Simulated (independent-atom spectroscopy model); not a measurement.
**Microprobe k-ratios of LiLuF₄**

Material: LiLuF₄, density 6.448 g/cm³ (from a DFT-relaxed cell). Simulated microprobe data: single-scattering Monte Carlo (8000 tracks, Dirac elastic cross sections, Joy-Luo stopping), k-ratios against notional pure-element standards, absorption on the way out, no fluorescence or Coster-Kronig feeding. H to Be give no line. Absorption of lines under 1 keV comes from tables that are poor there, so their k-ratios are uncertain by tens of per cent; lines near an edge of the matrix are ill-defined too.

Beam 15 keV at normal incidence, take-off angle 40°.

| line | mass share (%) | k-ratio | k / mass fraction | escaping fraction | mean depth (nm) |
| --- | --- | --- | --- | --- | --- |
| Lu Lα | 67.8 | 0.569 | 0.84 | 0.98 | 170 |
| F Kα | 29.5 | 0.191 | 0.65 | 0.40 | 300 |

Run: 0.52 s of CPU time on 1 thread of Intel(R) Xeon(R) Processor @ 2.60GHz (shared host), peak memory 0.87 GiB. The time includes the standards where they had not yet been cached.
